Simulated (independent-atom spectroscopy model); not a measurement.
# Sr₂In₃Rh₂: ion backscattering

Material: Sr₂In₃Rh₂, density 7.044 g/cm³ (from a DFT-relaxed cell). Simulated ion backscattering from a thin film (Rutherford cross sections with L'Ecuyer screening, mean atomic weights, no energy loss or resonances); ideal resolution, and atoms about as light as the ion give no peak.

Conditions: 3 MeV ⁷Li ions, scattering angle 170°.

```tsv
energy (keV)	assignment	relative intensity	kinematic factor	cross section (b/sr)
2182	Sr	40.0	0.7272	1.86
2288	Rh	56.2	0.7626	2.62
2353	In	100.0	0.7844	3.11
```

Task: How do the shares of the listed intensity compare with the atomic fractions?

Result: In: 51.0 % of the intensity, 42.9 % of the atoms; Rh: 28.6 % of the intensity, 28.6 % of the atoms; Sr: 20.4 % of the intensity, 28.6 % of the atoms. The Rutherford cross section grows roughly as Z².
